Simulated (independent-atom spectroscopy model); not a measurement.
## Data sheet for LaInPt from an independent-atom model

Density 10.35 g/cm³ (from a DFT-relaxed cell); formula mass 449 g/mol; mass fractions La 31.0 %, In 25.6 %, Pt 43.5 %.

**X-ray fluorescence.** Calculated with the Sherman equation for a thick sample under monochromatic light: primary fluorescence only, ideal detector. Only a fixed set of main lines is modelled (Kα, Kβ; from Sc Lℓ, Lη, Lα, Lβ1-4,6,15, Lγ1-3; from Gd Mα and Mβ, which are rough), and Siegbahn partners within 80 eV are merged at their weighted mean. Lines under 1 keV or 0.3 % are left out.

Conditions: 15 keV photons, incidence 30°, take-off 60° from the surface.

```
energy (keV)  assignment  relative intensity  depth (μm)
       2.050    Pt Mα1,2                 3.2        0.49
       2.127       Pt Mβ                 1.7        0.51
       3.286    In Lα1,2                 1.2        0.67
       3.487      In Lβ1                0.54        0.74
       4.649    La Lα1,2                 4.4        0.98
       5.042      La Lβ1                 2.9         1.1
       5.062      La Lβ4                0.59         1.2
       5.143      La Lβ3                0.93         1.2
       5.384   La Lβ2,15                0.94         1.3
       5.792      La Lγ1                0.54         1.3
       6.069    La Lγ2,3                0.38         1.3
       8.266       Pt Lℓ                 4.6         2.0
       9.362      Pt Lα2                11.2         2.4
       9.443      Pt Lα1               100.0         2.5
       9.975       Pt Lη                 1.8         2.6
      10.840      Pt Lβ6                 1.6         2.9
      10.854      Pt Lβ4                 6.1         2.9
      11.071      Pt Lβ1                75.6         2.9
      11.235      Pt Lβ3                 7.5         3.0
      11.248   Pt Lβ2,15                25.0         3.0
      12.942      Pt Lγ1                14.7         2.9
      13.273      Pt Lγ2                 1.6         3.0
      13.361      Pt Lγ3                 1.9         2.8
```

The depth is the 1/e sampling depth of each line in this geometry.

**Photon attenuation.** Calculated by the mixture rule from the Elam, Ravel and Sieber tables (narrow beam).

| hν (keV) | μ/ρ (cm²/g) | half-value layer (mm) | photo (%) | coherent (%) | incoherent (%) |
| --- | --- | --- | --- | --- | --- |
| 5 | 566.1 | 0.00118 | 98.9 | 1.1 | 0.0 |
| 10.7 | 120.5 | 0.00556 | 97.1 | 2.8 | 0.0 |
| 17.48 | 67.73 | 0.00989 | 96.9 | 3.0 | 0.1 |
| 20 | 47.80 | 0.0140 | 96.3 | 3.5 | 0.2 |
| 80 | 5.832 | 0.115 | 94.5 | 3.7 | 1.8 |
| 200 | 0.5989 | 1.12 | 77.1 | 7.1 | 15.8 |
| 300 | 0.2595 | 2.58 | 59.8 | 7.8 | 32.4 |
| 656 | 0.08974 | 7.46 | 25.0 | 5.0 | 69.9 |
| 661.7 | 0.08899 | 7.53 | 24.7 | 5.0 | 70.3 |

**X-ray optical constants.** Computed refractive index n = 1 − δ + iβ (Henke tables, independent atoms, no near-edge structure). The attenuation length counts photoabsorption alone, and no critical angle is given where β exceeds 0.3 δ.

| hν (eV) | δ | β | attenuation length (μm) | critical angle (°) |
| --- | --- | --- | --- | --- |
| 183.3 | 1.676e-02 | 4.282e-03 | 0.126 | 10.5 |
| 279 | 6.427e-03 | 4.011e-03 | 0.0882 | – |
| 392 | 3.723e-03 | 2.613e-03 | 0.0963 | – |
| 1486.7 | 6.043e-04 | 2.243e-04 | 0.296 | – |
| 1800 | 4.172e-04 | 1.214e-04 | 0.451 | 1.66 |
| 2293.2 | 2.555e-04 | 1.049e-04 | 0.410 | – |
| 8047.8 | 2.641e-05 | 3.247e-06 | 3.78 | 0.416 |
| 17479.3 | 5.696e-06 | 3.824e-07 | 14.8 | 0.193 |
| 22162.9 | 3.543e-06 | 1.603e-07 | 27.8 | 0.153 |

The total electron density is 2.56 per Å³.
